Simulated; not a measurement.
WGeN4Si:
```xyz
7
Lattice="2.9666 0.0000 0.0000 -1.4833 2.5691 0.0000 0.0000 0.0000 41.0000" Properties=species:S:1:pos:R:3 pbc="T T F"
N      1.4833     0.8564    16.8867
Si     0.0000     0.0000    17.3705
N      0.0000     0.0000    19.1217
W      0.0000     1.7128    20.3599
N      0.0000     0.0000    21.5936
Ge     0.0000     0.0000    23.4662
N      1.4833     0.8564    24.1133
```
The layer is periodic in x and y and isolated along z.

Relaxed with PBE. Special points in fractions of this cell's reciprocal vectors: Γ (0.000, 0.000, 0.000); M (0.500, 0.000, 0.000); K (0.333, 0.333, 0.000).

Task: List the band energies nearest the valence-band maximum at these points for DFT-PBE with PAW potentials.

Result: In eV from the valence-band maximum; about four levels below and three above (degenerate sets whole), none deeper than 8.9 eV; points with the same levels are listed once.

| k | below | above |
|---|---|---|
| Γ | -2.79 -2.79 -2.41 0.00 | 2.22 2.88 2.88 |
| M | -3.08 -2.46 -2.22 -1.25 | 2.18 2.76 3.56 |
| K | -3.32 -2.80 -2.54 -0.46 | 1.63 3.93 4.87 |

Space group P3m1 (Janus MA2Z4-type). The layer was typed in or built on a layer type; whether it exists free-standing was not checked. Symmetry was held in the PBE relaxation; whether a distortion lowers the energy is not shown. The run is not spin-polarised. Spin–orbit coupling is left out wherever it is not named.

Potentials: the later of the program's two PAW sets.
